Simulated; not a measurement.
A starting guess for Mg:

```xyz
2
Lattice="3.2100 0.0000 0.0000 -1.6050 2.7799 0.0000 0.0000 0.0000 5.2130" Properties=species:S:1:pos:R:3 pbc="T T T"
Mg     0.0000     1.8533     3.9098
Mg     1.6050     0.9266     1.3033
```

Task: What pressure does DFT-PBEsol with PAW potentials find here?

Result: -1.2 GPa.

Task: Cell and atoms are relaxed under the start's symmetry. What changes?

Result: The volume shrinks by 3.3 % and the energy changes by -4 meV/atom; space group P6_3/mmc. Structure at the end of this first relaxation, on a coarse k-mesh (c shrinks more than a, which is probably an artefact of mesh and smearing, so don't rely on this c/a):
```xyz
2
Lattice="3.1917 0.0000 0.0000 -1.5958 2.7641 0.0000 0.0000 0.0000 5.0994" Properties=species:S:1:pos:R:3 pbc="T T T"
Mg     0.0000     1.8427     3.8246
Mg     1.5958     0.9214     1.2749
```

The cell was relaxed with PBEsol under the symmetry of its start.

Potentials: the later of the program's two PAW sets.
